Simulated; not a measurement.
An input:

Input:
```yaml
crystal:
  lattice:
    - [3.5479999426, 0.0, 0.0]
    - [-1.7739999713, 3.0726580829, 0.0]
    - [0.0, 0.0, 5.998]
  atoms:
    - { symbol: Se, position: [0.3333333333, 0.6666666667, 0.25] }
    - { symbol: Se, position: [0.6666666667, 0.3333333333, 0.75] }
    - { symbol: Ti, position: [0.0, 0.0, 0.0] }
kpoints:
  mp_grid: { grid: [8, 8, 4] }
basis: { xc_grid: 2 }
hamiltonian:
  xc: pbe
  pseudopotentials: { kind: paw }
scf:
  occupations: { method: gaussian, width: 0.05 }
relax:
  f_tol: 0.02
  max_steps: 150
  cell: {}
output: { eigenvalues: true }
```

### Question
How many symmetry operations and irreducible k-points will the run report?

### Answer
12 operations, 35 of 256 k-points.

### Question
With a cutoff of 420 eV, how many plane waves at Γ in the starting cell, before it relaxes?

### Answer
1287.

It took roughly 40 core-seconds on shared server cores.

Space group P-3m1 (CdI2 type). The cell was relaxed with PBE under the symmetry of its start. No spin polarisation was allowed. A crystal of weakly bound layers computed without a dispersion correction: the cell and the soft elastic constants depend strongly on that.

Potentials: the later of the program's two PAW sets.

The program is a plane-wave DFT code.
